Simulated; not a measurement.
# NaFeO2-type NaAcTe2, explained

The computed numbers are results of PBE, scalar-relativistic (no spin polarisation) in a plane-wave PAW code at 600 eV, Γ-centred 6×6×6 mesh, 0.05 eV Gaussian smearing; PAW files: the program's generated set soft_2.

The cell came from substitution into a structure type; whether the compound takes it is for experiment to say.

The relaxed structure (symmetry read at 0.01 Å). It takes space group R-3m (No. 166, trigonal). The conventional cell has a = 4.781 Å, b = 4.781 Å, c = 22.701 Å, α = 90.00°, β = 90.00°, γ = 120.00°. Around Na (site symmetry -3m) lie 6 Te at 3.35 Å. Ac (site symmetry -3m) is surrounded by 6 Te at 3.34 Å. Te (site symmetry 3m) has 3 Ac at 3.34 Å and 3 Na at 3.35 Å as nearest neighbours. (Shells end 15 % past the nearest neighbour.)

Results at this level of theory:

* Volume: 37.45 Å³/atom
* Band gap: 1.71 eV
* Smallest direct gap: 2.28 eV
* Bader charges: Na 0.84; Ac 1.82; Te -1.33 e
* f electrons (orthogonalised atomic orbitals): Ac 0.47
* Formation energy from the elements (0 K, uncorrected): -1.40 eV/atom
* Bulk modulus (Birch–Murnaghan): 24 GPa
* Pressure derivative B0′: 5.0

Should it be a metal or an insulator?

Formal charges Na⁺, Ac³⁺, Te²⁻ balance and leave closed shells on every ion, so a band insulator is expected, and the gap is 1.71 eV.

It is indirect: 1.71 eV, against 2.28 eV for the smallest direct gap. Within 0.6 eV of the edges the projected states are 87 % Te 5p at the top of the valence band and 81 % Ac 6d at the bottom of the conduction band. The lowest excitation takes an electron from Te back to Ac, as in polar semiconductors.

Shannon's ionic radii give a check on the bond lengths: Na⁺ with 6 neighbours 1.02 Å + Te²⁻ 2.21 Å = 3.23 Å against a computed mean of 3.35 Å; Ac³⁺ with 6 neighbours 1.12 Å + Te²⁻ 2.21 Å = 3.33 Å against a computed mean of 3.34 Å. The largest miss is 4 %; bonds longer than the sum point to crowding of the anions, a structure that doesn't suit these ions, or a functional that overestimates volumes.

Bader charges against formal ones: Na +0.84 (+1), Ac +1.82 (+3), Te −1.33 (−2). The cations give up 67 % of the formal charge; Bader charges stay under formal ones because the anions' density reaches into the cations' basins.

How stiff is it, in energy terms?

B0·V0 = 23.7 GPa × 37.42 Å³ = 5.54 eV/atom sets the scale: near the minimum ΔE ≈ ½ B0 V0 x², with x = V/V0 − 1, and a pressure of 0.24 GPa squeezes the volume by about 1 %. Compression costs more and expansion less than the parabola says, since the crystal stiffens as it shrinks; B0′ measures that.

Semilocal functionals underestimate band gaps, commonly by a third or more. For elements this heavy, spin–orbit coupling would shift levels and gaps; it isn't included here.

Wall time of the runs with 4 atoms in the input, where recorded: PBE fixed-volume relaxation (7 runs), 48 to 70 s each; PBE single point, 85 s. They ran on 2 threads (processor not recorded). Each time covers all that its run computed. The program was a development build.
